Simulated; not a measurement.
Relaxed-ion elastic tensor of BeS (zinc blende, F-43m) in GPa (Voigt order), plane-wave PAW PBEsol; density 2.41 g/cm³, 14.15 Å³ per atom.

```csv
,1,2,3,4,5,6
1,161,65.6,65.6,0.0,0.0,0.0
2,65.6,161,65.6,0.0,0.0,0.0
3,65.6,65.6,161,0.0,0.0,0.0
4,0.0,0.0,0.0,83.0,0.0,0.0
5,0.0,0.0,0.0,0.0,83.0,0.0
6,0.0,0.0,0.0,0.0,0.0,83.0
```

Q: Is the crystal mechanically stable?

A: Yes: the smallest eigenvalue of C is 83.0 GPa.

Q: Work out the Voigt, Reuss and Hill averages.

A: K_V = 97.2, K_R = 97.2, K_H = 97.2; G_V = 68.8, G_R = 63.9, G_H = 66.4 GPa.

Q: Give Young's modulus, Poisson's ratio, Pugh's ratio and the universal anisotropy index.

A: E = 9KG/(3K + G) = 162 GPa; ν = 0.22; K/G = 1.47 (brittle by the Pugh limit of 1.75); A_U = 5G_V/G_R + K_V/K_R − 6 = 0.38.

Q: Estimate the sound speeds and the Debye temperature.

A: v_l = √((K + 4G/3)/ρ) = 8780 m/s, v_t = √(G/ρ) = 5250 m/s, mean 5810 m/s; Θ = (h/k)(3n/4πV)^(1/3) v_m = 715 K.

Q: Give the Zener ratio and Young's modulus along [100], [110] and [111].

A: A = 2C44/(C11 − C12) = 1.75; 1/E = S11 − 2(S11 − S12 − S44/2)Γ with Γ = 0, 1/4, 1/3 gives 123, 169, 194 GPa.

Q: Solve the Christoffel equation for the three sound speeds along [100], [110], [111].

A: Eigenvalues of C_ijkl n_j n_l equal ρv² (piezoelectric stiffening left out). In km/s, slowest first: [100] 5.87, 5.87, 8.16; [110] 4.44, 5.87, 9.02; [111] 4.96, 4.96, 9.29.

The cell was relaxed with PBEsol under the symmetry of its start.

Potentials: the earlier of the program's two PAW sets. The files were generated under PBE; for other functionals the program regenerates the frozen cores, and for LDA and PBEsol the local potential too.
